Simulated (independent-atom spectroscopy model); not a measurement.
Calculated: refractive index n = 1 − δ + i β from Henke atomic scattering factors, independent atoms; the tables cover 30 eV to 30 keV.

The intended calculation: Er₃Ge₄, density 8.815 g/cm³, photon energy 676.8 eV.

**Question.** This was typed. What does the program do?

```yaml
formula: Er4Ge3
density: 8.815   # g/cm3
photon_energy: 676.8   # eV
```

**Answer.** It runs and returns δ = 1.988e-03, β = 7.349e-04. The atom counts were typed in reverse order, Er₄Ge₃ for Er₃Ge₄. The sound input gives δ = 2.088e-03 and β = 7.200e-04.
